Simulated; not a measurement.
**AlInSbN2 and its competing phases**

Level of theory: DFT PBE, scalar-relativistic, plane waves, PAW. Settings: cutoff 420 eV, Γ-centred meshes spaced at most about 0.3 Å⁻¹, and about 0.25 Å⁻¹ or finer for metals (2π included), Gaussian smearing. No spin polarisation.

Energies over the elements count from the elements' standard structures at the same level (N₂ as a molecule), with no fitted energy shifts.

These are static total energies at zero pressure. Weakly bound directions are ill-defined at this level, which has no dispersion term (AlInSbN2 Pmm2). Spin–orbit coupling, which can matter for Sb, is left out. In AlInSbN2 Pmm2 an odd number of electrons in the primitive cell allows no gap without spin; a larger cell or a magnetic state could open one.

The competitors are the elements and 13 reference phases of this chemical system (from databases or known types, among them Al2InN3, AlIn2N3, AlInN2, AlInSb2, AlN, AlSb, In2Sb, In3Sb), relaxed at the same level; other known phases may be missing.

The candidate was reached from: random cell.

```cif
data_structure
_symmetry_space_group_name_H-M 'P 1'
_symmetry_Int_Tables_number 1
_cell_length_a 2.9260
_cell_length_b 5.3578
_cell_length_c 11.0909
_cell_angle_alpha 90.000
_cell_angle_beta 90.000
_cell_angle_gamma 90.000
_cell_volume 173.87
loop_
_atom_site_label
_atom_site_type_symbol
_atom_site_fract_x
_atom_site_fract_y
_atom_site_fract_z
_atom_site_occupancy
Al1 Al 0.00000 0.50000 0.41159 1
In1 In 0.00000 0.00000 0.52082 1
Sb1 Sb 0.00000 0.50000 0.67089 1
N1 N 0.00000 0.00000 0.10095 1
N2 N 0.00000 0.00000 0.00161 1
```

Task: Is it stable, and against what?

Result: Not stable. Its formation energy is 0.284 eV/atom. The lowest competing mixture at this composition is this:

```
 phase       space group   source  share of atoms  ΔE_f (eV/atom)
N₂ gas                 -  element          0.2000           0.000
   AlN  P6_3mc (No. 186)      COD          0.4000          -1.368
  InSb   F-43m (No. 216)      COD          0.4000          -0.128
```

The mixture lies at -0.598 eV/atom, and the candidate lies 0.88 eV/atom above it. The candidate matches no cell in the subsets of the Crystallography Open Database and the Materials Project at hand. Such a cell could exist only far from equilibrium. It holds Sb–Sb chains (shortest 2.93 Å) and N–N pairs as short as in free N₂ molecules (shortest 1.10 Å).
